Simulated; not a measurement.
Input file for the unnamed code:

Unnamed-code input:
```yaml
crystal:
  lattice:
    - [4.3586702362, -2.1348449444, 0.0]
    - [4.3586702362, 2.1348449444, 0.0]
    - [0.0, 0.0, 8.7089913211]
  atoms:
    - { symbol: Br, position: [0.641844935, 0.358155065, 0.381614132] }
    - { symbol: Br, position: [0.858155065, 0.141844935, 0.881614132] }
    - { symbol: Br, position: [0.141844935, 0.858155065, 0.118385868] }
    - { symbol: Br, position: [0.358155065, 0.641844935, 0.618385868] }
kpoints:
  mp_grid: { grid: [7, 7, 4] }
  band_path:
    path:
      - [[0.0, 0.0, 0.0], [0.5, 0.5, 0.0], [0.3099742268, 0.6900257732, 0.0]]  # Γ-Y-F_0
      - [[-0.3099742268, 0.3099742268, 0.0], [0.0, 0.0, 0.0], [0.0, 0.0, 0.5], [-0.3099742268, 0.3099742268, 0.5]]  # Δ_0-Γ-Z-B_0
      - [[0.3099742268, 0.6900257732, 0.5], [0.5, 0.5, 0.5], [0.5, 0.5, 0.0]]  # G_0-T-Y
      - [[0.0, 0.0, 0.0], [0.0, 0.5, 0.0], [0.0, 0.5, 0.5], [0.0, 0.0, 0.5], [0.5, 0.5, 0.5]]  # Γ-S-R-Z-T
      - [VBM, CBM]
    npoints: 10
basis: { xc_grid: 2 }
hamiltonian:
  xc: pbe
  pseudopotentials: { paw: { folder: ./paw }, kind: paw }
scf:
  n_extra_bands: 8
  convergence: { dr2_threshold: 0.0000000001 }
  occupations: { method: fixed }
checkpoint: { write: static.run }
output:
  forces: true
  stress: true
  eigenvalues: true
  cutoff_correction: 700 eV
  dos:
    e_range: [-15.0, 12.0]
    de: 0.05
    nscf_kmesh: { grid: [11, 11, 5] }
    projected: { site_lists: { cell: [Br] } }
```

Output (shortened):

```
Pseudopotentials: kind: paw
Pseudopotential: Br, paw, valence charge 7
Functional definition: PBE
Crystal: 4 atoms, lattice volume = 162.076 Å³
Basis set: ecut = 420 eV, 3157 PW (Γ), exchange–correlation on 72×72×120 points (8 copies of the dense FFT grid, shifted against one another)
Bands: 22, of which v1, the nominal top of the filled ones, is band 14 counted from 1 (13 counted from 0)
Symmetry: 8 space group operations
Space group: Cmce (ITA 64), of the structure as read, at distance tolerance 5.5e-5 Å
k-points: 48 of 196
Initial density: superposition of atomic densities (chi_scale 0.1, normalization cell)
Initial wavefunctions: pseudopotential atomic-orbital guess
Eigensolver: davidson
Functional: x = pbe(κ = 0.804, μ = 0.2195149727645171), c = pbe(β = 0.06672455060314922)
SCF iter   1: F=—  HF=-11133.141684 eV  |F-HF|=—  |Δ(HF+E_count)|=         —  Δρ=3.12e-2  dr2=1.05e0  ethr=3.10e-3  ⟨swp⟩=5.0  Hψ=4383  notcnv=0  defer=278
all-band conjugate gradients solve this SCF's bands
preconditioner: auto → Resta (q_TF=auto, 2.036 Å⁻¹)
SCF iter   2: F=—  HF=-11132.851882 eV  |F-HF|=—  |Δ(HF+E_count)|=   2.90e-1  Δρ=1.52e-2  dr2=2.52e-1  ethr=3.10e-3  ⟨swp⟩=2.0  Hψ=1536  notcnv=0  defer=213
SCF iter   3: F=—  HF=-11132.776521 eV  |F-HF|=—  |Δ(HF+E_count)|=   7.54e-2  Δρ=1.09e-3  dr2=1.41e-3  ethr=9.01e-4  ⟨swp⟩=2.5  Hψ=1645  notcnv=0  defer=288
SCF iter   4: F=—  HF=-11132.776399 eV  |F-HF|=—  |Δ(HF+E_count)|=   1.22e-4  Δρ=2.67e-4  dr2=1.67e-4  ethr=5.04e-6  ⟨swp⟩=2.0  Hψ=2126  notcnv=0  defer=288
SCF iter   5: F=—  HF=-11132.776480 eV  |F-HF|=—  |Δ(HF+E_count)|=   8.06e-5  Δρ=4.64e-5  dr2=5.83e-6  ethr=5.97e-7  ⟨swp⟩=2.5  Hψ=1541  notcnv=0  defer=288
SCF iter   6: F=—  HF=-11132.776448 eV  |F-HF|=—  |Δ(HF+E_count)|=   3.18e-5  Δρ=1.41e-5  dr2=3.35e-7  ethr=2.08e-8  ⟨swp⟩=2.1  Hψ=1535  notcnv=0  defer=167
SCF iter   7: F=—  HF=-11132.776463 eV  |F-HF|=—  |Δ(HF+E_count)|=   1.49e-5  Δρ=2.00e-6  dr2=6.41e-9  ethr=1.20e-9  ⟨swp⟩=2.6  Hψ=1731  notcnv=0  defer=145
SCF iter   8: F=—  HF=-11132.776463 eV  |F-HF|=—  |Δ(HF+E_count)|=   1.04e-8  Δρ=4.24e-7  dr2=3.15e-10  ethr=2.29e-11  ⟨swp⟩=2.0  Hψ=1482  notcnv=0  defer=145
SCF iter   9: F=-11132.776463 eV  HF=-11132.776463 eV  |F-HF|=5.46e-12  |Δ(HF+E_count)|=  3.47e-10  Δρ=6.02e-8  dr2=6.09e-12  ethr=1.00e-12  ⟨swp⟩=12.1  Hψ=6635  notcnv=0
SCF 1 converged in 9 iterations: F = -11132.776463 eV  dr2 = 6.09e-12
NSCF: frozen V_eff on 52 k-points
NSCF: frozen V_eff on 52 k-points
NSCF: frozen V_eff on 52 k-points
NSCF: frozen V_eff on 52 k-points
NSCF: frozen V_eff on 15 k-points
NSCF: frozen V_eff on 17 k-points
NSCF: frozen V_eff on 16 k-points
NSCF: frozen V_eff on 5 k-points
NSCF: frozen V_eff on 7 k-points
NSCF: frozen V_eff on 7 k-points
NSCF: frozen V_eff on 5 k-points
NSCF: frozen V_eff on 125 k-points
NSCF: frozen V_eff on 108 k-points
SCF converged after 9 iterations
Free energy (F): -11132.776463 eV
Harris-Foulkes:  -11132.776463 eV  (|F-HF|=5.46e-12)
Internal energy: -11132.776463 eV  (E = F + TS)
E sigma→0 (E₀):  -11132.776463 eV
Estimated correction to a cutoff of 700 eV: -0.001445 eV
Fermi energy:    0.267618 eV
--- Per-component energies (eV) ---
  E_band       = -147.975944
  E_kinetic    = 518.463835
  E_local      = -1054.446136  (includes V_loc(G=0)·N_el)
  E_nonlocal   = 206.990221
  E_hartree    = 315.202510
  E_xc         = -781.222189
  E_vxc        = -427.356883  (∫ρ·V_xc dr)
  E_paw        = -9255.788502  (= ΣΔE_a)
  E_vpaw       = -22.032008  (= ΣTr[D̂ρ^β])
  E_aug_tail   = -0.000005  (compensation charges beyond the density's cutoff)
  E_ewald      = -1081.976196
  E_smearing   =  0.000000  (= −TS)
  E_closure    = 0.000000  (closes the sum)
  Σ components = -11132.776463   (vs F -11132.776463, Δ=0.00e0)
  [band-id]    e_kinetic+e_local+e_nonlocal+2·e_hartree+e_vxc+e_vpaw+e_augmentation_tail = -147.975957   (vs E_band -147.975944, Δ=-1.34e-5)
--- Forces (eV/Å), atoms counted from 1 ---
  atom   1  Br     0.00000000    -0.00007218     0.00003839
  atom   2  Br     0.00000000     0.00007218     0.00003839
  atom   3  Br     0.00000000    -0.00007218    -0.00003839
  atom   4  Br     0.00000000     0.00007218    -0.00003839
  max |Σ_I F_I| component: 2.60e-18 eV/Å
--- Stress (GPa, compression-positive) ---
        0.000018       0.000000       0.000000
        0.000000      -0.001558       0.000000
        0.000000       0.000000      -0.000843
  P = ⅓ Tr σ = -0.0008 GPa (-0.008 kbar)
  The stress holds the Pulay correction. Without it, at fixed plane waves, as pw.x and ABINIT print it: P = -0.0046 GPa
  The stress includes an estimate of the error left by incomplete SCF convergence (largest component 0.0000 GPa).
--- Band table (eV; the first three rows and the last of 48) ---
  k-point 0: bands = ["-15.3677", "-14.8294", "-13.2203", "-12.2346", "-4.6023", "-3.3551", "-2.1168", "-1.9360", "-1.6133", "-1.5449", "-1.0343", "-0.5135", "-0.1701", "0.2676", "1.6301", "2.4981", "5.5753", "6.8046", "7.4525", "7.9119", "9.5785", "9.6258"]
  k-point 1: bands = ["-15.3086", "-14.9385", "-13.0511", "-12.3654", "-4.4526", "-3.6045", "-2.0574", "-1.8208", "-1.6708", "-1.3897", "-1.1124", "-0.3575", "-0.3346", "0.1770", "1.6911", "2.2968", "5.7619", "6.6157", "7.7320", "8.1258", "9.9122", "9.9868"]
  k-point 2: bands = ["-15.1458", "-15.1458", "-12.6918", "-12.6918", "-4.0675", "-4.0675", "-1.8916", "-1.8916", "-1.5341", "-1.5341", "-0.7582", "-0.7582", "-0.0632", "-0.0632", "1.9288", "1.9288", "6.1786", "6.1786", "8.2685", "8.2685", "10.0403", "10.0403"]
  k-point 47: bands = ["-15.0881", "-15.0881", "-12.6961", "-12.6961", "-4.1420", "-4.1420", "-2.4218", "-2.4218", "-1.8434", "-1.8434", "-0.6568", "-0.6568", "-0.3123", "-0.3123", "2.1148", "2.1148", "8.6418", "8.6418", "8.6974", "8.6974", "9.4183", "9.4183"]…
  band table: 22 of 22 bands, residual norms ≤ 1.0e-3 eV
```

Cost: about 50 core-seconds (a rough figure) on shared cores.

Symmetry was held in the PBE relaxation. The substance is a gas or liquid at ambient conditions; this is its low-temperature solid. The volume lies over 15 % above that of the usual cell of this phase: another minimum, or an error of the functional. A crystal of weakly bound units computed without a dispersion correction: the cell and the soft elastic constants depend strongly on that. Scalar-relativistic: spin–orbit coupling is off unless named, which matters more the heavier the elements.

Potentials: the earlier of the program's two PAW sets.

The unnamed code is a plane-wave DFT program.
